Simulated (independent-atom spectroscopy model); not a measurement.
# X-ray reflectivity of WO₃ / BN / Be / Ga₂O₃ / MgO

Simulated: specular X-ray reflectivity by Parratt recursion with Névot-Croce roughness and Henke factors; no beam divergence or background; θ is the grazing angle of incidence, not 2θ. Photon energy 17479.3 eV; layers from the top.

```csv
layer,density (g/cm³),thickness (nm),roughness of its top (nm)
WO₃,6.71,1.62,0.48
BN,2.09,2.66,0.11
Be,1.71,13.7,0.89
Ga₂O₃,5.06,10.6,0.93
MgO,3.58,substrate,0.53
```

(θ (°), log₁₀ R): (0.070, -0.03), (0.090, -0.06), (0.110, -0.14), (0.130, -0.18), (0.150, -0.42), (0.170, -1.32), (0.190, -1.62), (0.210, -1.32), (0.230, -1.54), (0.250, -1.76), (0.270, -2.06), (0.290, -2.81), (0.310, -2.28), (0.330, -2.00), (0.350, -2.17), (0.370, -2.63), (0.390, -2.78), (0.410, -2.72), (0.430, -2.75), (0.450, -2.66), (0.470, -2.67), (0.490, -2.94), (0.510, -3.24), (0.530, -3.04), (0.550, -2.97), (0.570, -3.11), (0.590, -3.23), (0.610, -3.26), (0.630, -3.40), (0.650, -3.52), (0.670, -3.42), (0.690, -3.43), (0.710, -3.63), (0.730, -3.79), (0.750, -3.76), (0.770, -3.80), (0.790, -3.95), (0.810, -3.98), (0.830, -4.00), (0.850, -4.16), (0.870, -4.33), (0.890, -4.30), (0.910, -4.32), (0.930, -4.49), (0.950, -4.62), (0.970, -4.62), (0.990, -4.71), (1.010, -4.89), (1.030, -4.95), (1.050, -4.93)

The reflectivity stays below one half from 0.15° on. Away from its ends the grid shows 8 minima deeper than 0.02 in log₁₀ R, and log₁₀ R is -4.9 at 1.05°. Above the critical angle this step would barely resolve the fastest fringes.
